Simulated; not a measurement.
Consider the following.

HfCoSi:
```cif
data_Co4Hf4Si4
_chemical_formula_sum 'Hf4 Co4 Si4'
_space_group_name_H-M_alt 'P 1'
_space_group_IT_number 1
_cell_length_a 6.35123
_cell_length_b 3.85839
_cell_length_c 7.01945
_cell_angle_alpha 90.000
_cell_angle_beta 90.000
_cell_angle_gamma 90.000
loop_
_space_group_symop_operation_xyz
  'x, y, z'
loop_
_atom_site_label
_atom_site_type_symbol
_atom_site_fract_x
_atom_site_fract_y
_atom_site_fract_z
_atom_site_occupancy
Hf1 Hf 0.00423 0.25000 0.69397 1
Hf2 Hf 0.99577 0.75000 0.30603 1
Hf3 Hf 0.49577 0.75000 0.19397 1
Hf4 Hf 0.50423 0.25000 0.80603 1
Co1 Co 0.15077 0.25000 0.06496 1
Co2 Co 0.84923 0.75000 0.93504 1
Co3 Co 0.34923 0.75000 0.56496 1
Co4 Co 0.65077 0.25000 0.43504 1
Si1 Si 0.28339 0.25000 0.39236 1
Si2 Si 0.71661 0.75000 0.60764 1
Si3 Si 0.21661 0.75000 0.89236 1
Si4 Si 0.78339 0.25000 0.10764 1
```
The run is spin-polarised.

This is the r²SCAN-relaxed structure.

Task: All from r²SCAN (plane waves, PAW), unless another level is named. Give the magnetic order.

Result: ferromagnetic.

Space group Pnma. The workflow started from a Materials Project entry (that database holds measured and hypothetical structures alike); the Crystallography Open Database copy checked does not list it. Its standing as an ambient phase is unchecked. Symmetry was held in the r²SCAN relaxation; whether a distortion lowers the energy is not shown. The final state is ferromagnetic, chosen from 4 collinear starts compared on coarse meshes (ties went to the first, and starts can fall back to one state), not a proven ground state. Other orbital occupations within this spin state were not tried. For itinerant 3d metals, meta-GGAs of the SCAN family and hybrids are commonly reported to give too large moments. Spin–orbit coupling is left out wherever it is not named.

Potentials: the later of the program's two PAW sets.
